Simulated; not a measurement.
A starting guess for Y$_{2}$C:

```yaml
crystal:
  lattice:
    - [1.81242, 1.04640, 5.98800]
    - [-1.81242, 1.04640, 5.98800]
    - [0.00000, -2.09280, 5.98800]
  atoms:
    - { symbol: C, position: [0.00000, 0.00000, 0.00000] }
    - { symbol: Y, position: [0.25793, 0.25793, 0.25793] }
    - { symbol: Y, position: [0.74207, 0.74207, 0.74207] }
```

**Question.** What pressure and largest force component does plane-wave PAW r²SCAN find here?

**Answer.** 0.5 GPa and 0.30 eV/Å.

**Question.** Cell and atoms are relaxed under the start's symmetry. What changes?

**Answer.** The volume grows by 2.1 % and the energy changes by -6 meV/atom; space group R-3m. Structure at the end of this first relaxation, on a coarse k-mesh:
```yaml
crystal:
  lattice:
    - [1.80945, 1.04469, 6.13491]
    - [-1.80945, 1.04469, 6.13491]
    - [0.00000, -2.08938, 6.13491]
  atoms:
    - { symbol: C, position: [0.00000, 0.00000, 0.00000] }
    - { symbol: Y, position: [0.26003, 0.26003, 0.26003] }
    - { symbol: Y, position: [0.73997, 0.73997, 0.73997] }
```

The workflow started from an entry of the Crystallography Open Database (COD). Whether it is the stable phase at ambient conditions was not checked. The cell was relaxed with r²SCAN under the symmetry of its start; its stability against distortions is not shown here. The run is not spin-polarised.

Potentials: the later of the program's two PAW sets.
